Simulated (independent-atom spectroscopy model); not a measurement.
Calculated for a thin film: kinematic factor at the mean atomic weight, Rutherford cross section in the laboratory frame with L'Ecuyer screening, area = atoms × cross section. Energy loss, isotope splitting and nuclear resonances are left out, resolution is ideal, and atoms about as light as the ion give no peak. Conditions: 2 MeV ⁴He ions, scattering angle 170°.

Question: Which composition gives this spectrum?

```
energy (keV)  relative intensity
         856                10.9
        1525                28.5
        1660               100.0
```

In this model the signal per atom, relative to the largest, is 0.0546 for the peak at 856, 0.571 for the peak at 1525, 1.00 for the peak at 1660.

A. Rb₂NiF₄
B. Rb₂NiF₆
C. Rb₃NiF₇
D. RbNiF₃

Answer: A. Assignments: 856 F, 1525 Ni, 1660 Rb. Intensity over signal per atom gives F 10.9/0.0546 ≈ 200, Ni 28.5/0.571 ≈ 50, Rb 100.0/1.00 ≈ 100, in the ratio 4 : 1 : 2.
